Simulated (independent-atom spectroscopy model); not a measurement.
Calculated by the mixture rule from the Elam, Ravel and Sieber tables (narrow beam). Densities come from database cells, mostly DFT-relaxed, and some compounds are hypothetical. Photon energy 17.48 keV.

Question: Order these materials by narrow-beam half-value layer (mm), smallest first.
A. KBF₄ (2.633 g/cm³)
B. LaCo₄B (8.243 g/cm³)
C. Pr₅Mg (5.937 g/cm³)
D. Er₂Ga₉Ru₃ (9.174 g/cm³)
E. BaLa₃Ni₂O₈ (6.79 g/cm³)
F. Sm₃GaCoSe₇ (6.498 g/cm³)

Answer: D (0.0143), F (0.0171), B (0.0205), C (0.0239), E (0.0272), A (0.437).
